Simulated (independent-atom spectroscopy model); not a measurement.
Electron backscattering and penetration of Ca₄H₁₂Rh₃

Material: Ca₄H₁₂Rh₃, density 4.158 g/cm³ (from a DFT-relaxed cell). Simulated by single-scattering Monte Carlo in a thick homogeneous target (6000 tracks per energy, so values carry statistical noise): Dirac partial-wave elastic cross sections of free atoms and continuous slowing down by the Joy-Luo formula, without straggling or secondary electrons. Tracks are followed down to 3 % of the beam energy or 100 eV, whichever is larger.

Beam tilt 70° from the normal.

```csv
beam (keV),backscatter coefficient,mean exit energy / beam energy,depth holding 99 % of tracks (nm),median deposition depth (nm),radius holding 90 % of exits (nm)
5,0.58,0.79,190,43,120
7,0.57,0.80,330,78,200
50,0.61,0.83,8600,2200,5000
```

Run: 1.6 s of CPU time on 1 thread of Intel(R) Xeon(R) Processor @ 2.60GHz (shared host), peak memory 0.87 GiB.
